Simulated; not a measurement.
An elastic tensor (GPa, Voigt order, standard axes) from plane-wave PAW PBEsol:

```json
[
 {"": "1", "1": "376", "2": "113", "3": "113", "4": "0.0", "5": "0.0", "6": "0.0"},
 {"": "2", "1": "113", "2": "376", "3": "113", "4": "0.0", "5": "0.0", "6": "0.0"},
 {"": "3", "1": "113", "2": "113", "3": "376", "4": "0.0", "5": "0.0", "6": "0.0"},
 {"": "4", "1": "0.0", "2": "0.0", "3": "0.0", "4": "52.1", "5": "0.0", "6": "0.0"},
 {"": "5", "1": "0.0", "2": "0.0", "3": "0.0", "4": "0.0", "5": "52.1", "6": "0.0"},
 {"": "6", "1": "0.0", "2": "0.0", "3": "0.0", "4": "0.0", "5": "0.0", "6": "52.1"}
]
```

Task: Which of these materials gives this?
(A) Nb3Au, A15 (Cr3Si type)
(B) NbN, rock salt
(C) NbC, rock salt
(D) Cr3Os, A15 (Cr3Si type)

Result: A, Nb3Au, A15 (Cr3Si type)

Space group Pm-3n (A15 (Cr3Si type)). The workflow started from a Materials Project entry (that database holds measured and hypothetical structures alike); the Crystallography Open Database files this formula in space group No. 223, but the cells were not matched. Its standing as an ambient phase is unchecked. Symmetry was held in the PBEsol relaxation; whether a distortion lowers the energy is not shown. No spin polarisation was allowed. As this level gives no gap, shear constants depend on the k-mesh and smearing (Fermi–Dirac, 0.1 eV here). Spin–orbit coupling is left out wherever it is not named.

Potentials: the later of the program's two PAW sets.
